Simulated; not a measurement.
Starting structure, K over the place (1/6, 2/6) of the surface cell, counted from the highest slab atom, its height relaxed (Rb, Fm-3m (No. 225), (1 0 0) face):

```yaml
crystal:
  lattice:
    - [4.97215, 0.00000, 0.00000]
    - [0.00000, 4.97215, 0.00000]
    - [0.00000, 0.00000, 26.03168]
  atoms:
    - { symbol: Rb, position: [0.50000, 0.50000, 0.32653] }
    - { symbol: Rb, position: [0.00000, 0.00000, 0.46159] }
    - { symbol: Rb, position: [0.50000, 0.50000, 0.59665] }
    - { symbol: K, position: [0.66667, 0.83333, 0.74339] }
```

Level of theory: DFT PBEsol, scalar-relativistic, plane waves, PAW. Cutoff 420 eV; k points 6×6×1 on the computed 4-atom cell (Γ-centred); Gaussian smearing, width 0.10 eV; no spin polarisation. The cell repeats along c with a dipole correction in the vacuum.

Atoms 1, 2, 3 (counted from 1) are held. Atom 4 may move along c only. The cell is fixed. Force threshold 0.02 eV/Å.

Question: Where does it end?

Answer: The energy falls by 0.001 eV in 3 steps, to:

```
CELL_PARAMETERS angstrom
4.97215 0.00000 0.00000
0.00000 4.97215 0.00000
0.00000 0.00000 26.03168
ATOMIC_POSITIONS crystal
Rb 0.50000 0.50000 0.32653
Rb 0.00000 0.00000 0.46159
Rb 0.50000 0.50000 0.59665
K 0.66667 0.83333 0.74659
```


Charge leaks into the vacuum, so work functions can be off.

The reference crystal is the fcc form of Rb, which isn't its usual structure.

Wall times: PBEsol cell relaxation, 4.9 s; PBEsol relaxation (2 runs, 3 to 4 atoms), 18 to 68 s each. They ran on one thread (processor not recorded). Launch command: `dft run input.yaml --threads 1 --pin off --max-ram 3072MiB --backend cpu --events-out ev --progress --plain --runs-dir out`. The times give a sense of scale, and aren't a controlled comparison. The program was a development build.
